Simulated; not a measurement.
# Stress against strain in SrCd

```
CELL_PARAMETERS angstrom
4.00300 0.00000 0.00000
0.00000 4.00300 0.00000
0.00000 0.00000 4.00300
ATOMIC_POSITIONS crystal
Sr 0.50000 0.50000 0.50000
Cd 0.00000 0.00000 0.00000
```

Atoms are numbered in the order listed.

The cell is COD entry 2310286, as deposited and not checked against the literature; nothing was relaxed.

The calculation used an electronic-structure code, DFT, LDA, all-electron LAPW, scalar-relativistic.

Sampling and basis: a Γ-centred 10×10×10 k mesh, Fermi–Dirac smearing of 0.08 eV, basis error target 0.5 meV/atom, no spin polarisation.

The strain is applied along the Cartesian axes of the cell as listed (the other components stay zero). Fractional coordinates are held (clamped ions).

σ is the change of stress from the unstrained cell, whose pressure is -2.06 GPa (positive in compression); in σ tension is positive, so slopes are stress–strain coefficients at that pressure. In a metal the k mesh adds noise.

Only quantities that a quadratic follows smoothly over the whole series are listed; rougher ones are left out.

| εzz | σzz (GPa) | σxx (GPa) |
| --- | --- | --- |
| -0.0200 | -0.87 | -0.29 |
| -0.0100 | -0.43 | -0.14 |
| 0.0000 | 0.00 | 0.00 |
| 0.0200 | 0.80 | 0.25 |

Fit the series and read off the stiffness at zero strain.

Least-squares fits y = p0 + p1 x + p2 x² to the rows give σzz (GPa): p1 = 41.8, p2 = -84; σxx (GPa): p1 = 13.5, p2 = -50. So C11 = 42 GPa and C12 = 13 GPa, which gives B = (C11 + 2 C12)/3 = 23 GPa.

One run, at εzz = 0.0100, is withheld. Predict its row.

The fits give 0.41, 0.13; the run gave 0.41, 0.13.

Time and hardware: 5 timed runs behind this (inputs of 2 atoms) took 31 to 46 s of wall time each (median 31 s), on one thread of Arm Neoverse N1 or Arm Neoverse V2. Launch command: `dft run input.yaml --threads 1 --pin off --max-ram 3072MiB --backend cpu --events-out ev --progress --plain --runs-dir out`. The hosts were shared, and the program was a development build.
